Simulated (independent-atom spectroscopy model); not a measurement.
Calculated for a thin film: kinematic factor at the mean atomic weight, Rutherford cross section in the laboratory frame with L'Ecuyer screening, area = atoms × cross section. Energy loss, isotope splitting and nuclear resonances are left out, resolution is ideal, and atoms about as light as the ion give no peak. Conditions: 2 MeV ⁷Li ions, scattering angle 170°.

Q: Every element of the compound shows at least one peak. Which elements are present, and in what ratio?

```csv
energy (keV),relative intensity
1113,30.7
1404,100.0
```

In this model the signal per atom, relative to the largest, is 0.409 for the peak at 1113, 1.00 for the peak at 1404.

A: Ti₃Se₄. Assignments: 1113 Ti, 1404 Se. Intensity over signal per atom gives Ti 30.7/0.409 ≈ 75, Se 100.0/1.00 ≈ 100, in the ratio 3 : 4.
